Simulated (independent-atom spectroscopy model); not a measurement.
## X-ray reflectivity of SiO₂ / CeO₂ / GaN

Calculated: specular X-ray reflectivity by Parratt recursion with Névot-Croce roughness and Henke factors; no beam divergence or background; θ is the grazing angle of incidence, not 2θ. Photon energy 8047.8 eV; layers from the top.

```
layer  density (g/cm³)  thickness (nm)  roughness of its top (nm)
 SiO₂             2.04             2.7                       0.66
 CeO₂             6.41            7.51                       0.17
  GaN             6.15       substrate                        0.7
```

```
θ (°)  log₁₀ R
  0.1    -0.02
 0.15    -0.04
  0.2    -0.06
 0.25    -0.10
  0.3    -0.17
 0.35    -0.78
  0.4    -1.18
 0.45    -1.46
  0.5    -1.75
 0.55    -2.06
  0.6    -2.40
 0.65    -2.75
  0.7    -3.11
 0.75    -3.41
  0.8    -3.61
 0.85    -3.71
  0.9    -3.74
 0.95    -3.73
    1    -3.71
 1.05    -3.70
  1.1    -3.72
 1.15    -3.76
  1.2    -3.82
 1.25    -3.89
  1.3    -3.96
 1.35    -4.01
  1.4    -4.04
 1.45    -4.06
  1.5    -4.08
 1.55    -4.11
  1.6    -4.16
 1.65    -4.22
  1.7    -4.29
 1.75    -4.38
  1.8    -4.46
 1.85    -4.55
  1.9    -4.62
 1.95    -4.69
    2    -4.75
 2.05    -4.81
  2.1    -4.86
 2.15    -4.92
  2.2    -4.98
 2.25    -5.03
  2.3    -5.09
 2.35    -5.15
  2.4    -5.20
 2.45    -5.24
  2.5    -5.28
 2.55    -5.32
  2.6    -5.35
 2.65    -5.38
  2.7    -5.41
 2.75    -5.44
  2.8    -5.48
 2.85    -5.51
  2.9    -5.55
 2.95    -5.58
    3    -5.62
 3.05    -5.65
```

The reflectivity stays below one half from 0.35° on. Away from its ends the grid shows 1 minimum deeper than 0.02 in log₁₀ R, and log₁₀ R is -5.7 at 3.05°.
